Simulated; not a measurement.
SnO:
```
CELL_PARAMETERS angstrom
      3.82844     0.00000     0.00000
      0.00000     3.82844     0.00000
      0.00000     0.00000    41.00000
ATOMIC_POSITIONS crystal
  Sn 0.50000 0.00000 0.46987
  Sn 0.00000 0.50000 0.41274
  O  0.50000 0.50000 0.44134
  O  0.00000 0.00000 0.44134
  Sn 0.50000 0.00000 0.58726
  Sn 0.00000 0.50000 0.53013
  O  0.50000 0.50000 0.55866
  O  0.00000 0.00000 0.55866
```
The layer is periodic in x and y and isolated along z.

Relaxed with PBE+D3(BJ). Special points in fractions of this cell's reciprocal vectors: M (0.500, 0.500, 0.000); Γ (0.000, 0.000, 0.000); X (0.000, 0.500, 0.000).

### Question
List the band energies nearest the valence-band maximum at these points for the unnamed program at the PBE+D3(BJ) level (PAW).

### Answer
In eV from the valence-band maximum; about four levels below and three above (degenerate sets whole), none deeper than 8.9 eV; points with the same levels are listed once.

```
k                    below                above
-  -----------------------  -------------------
M  -1.92 -1.92 -1.44 -1.44  1.05 1.05 2.90 2.90
Γ  -2.58 -2.58 -1.24 -0.04       2.16 2.27 2.38
X  -1.89 -1.89 -1.26 -1.26  2.34 2.34 3.36 3.36
```

Space group P4/nmm (bilayer, started AA). The layer was typed in or built on a layer type; whether it exists free-standing was not checked. Symmetry was held in the PBE+D3(BJ) relaxation; whether a distortion lowers the energy is not shown. Spin–orbit coupling is left out wherever it is not named.

Potentials: the later of the program's two PAW sets.
